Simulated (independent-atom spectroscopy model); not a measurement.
# YbPrSe₃: electron backscattering and penetration

Material: YbPrSe₃, density 7.074 g/cm³ (from a cell in the Crystallography Open Database). Monte Carlo simulation with 6000 electron tracks, free-atom Dirac elastic cross sections and the Joy-Luo stopping power; no straggling, secondaries or channelling.

Beam tilt 45° from the normal.

| beam (keV) | backscatter coefficient | mean exit energy / beam energy | depth holding 99 % of tracks (nm) | median deposition depth (nm) | radius holding 90 % of exits (nm) |
| --- | --- | --- | --- | --- | --- |
| 15 | 0.49 | 0.77 | 830 | 220 | 460 |
| 30 | 0.51 | 0.79 | 2500 | 690 | 1400 |
| 50 | 0.52 | 0.79 | 5800 | 1600 | 3200 |

Run: 2.8 s of CPU time on 1 thread of Intel(R) Xeon(R) Processor @ 2.60GHz (shared host), peak memory 0.87 GiB.
